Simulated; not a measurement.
A starting guess for ZnAu:

```
CELL_PARAMETERS angstrom
      3.14000     0.00000     0.00000
      0.00000     3.14000     0.00000
      0.00000     0.00000     3.14000
ATOMIC_POSITIONS crystal
  Au 0.00000 0.00000 0.00000
  Zn 0.50000 0.50000 0.50000
```

Problem. What pressure does PBE in a plane-wave PAW code find here?

Solution. 5.8 GPa.

Problem. Cell and atoms are relaxed under the start's symmetry. What changes?

Solution. The volume grows by 4.5 % and the energy changes by -12 meV/atom; space group Pm-3m. Structure at the end of this relaxation, on an 11×11×11 k-mesh:
```
CELL_PARAMETERS angstrom
      3.18638     0.00000     0.00000
      0.00000     3.18638     0.00000
      0.00000     0.00000     3.18638
ATOMIC_POSITIONS crystal
  Au 0.00000 0.00000 0.00000
  Zn 0.50000 0.50000 0.50000
```

The PBE relaxation kept the symmetry of its start. Spin–orbit coupling is left out wherever it is not named.

Potentials: the later of the program's two PAW sets.
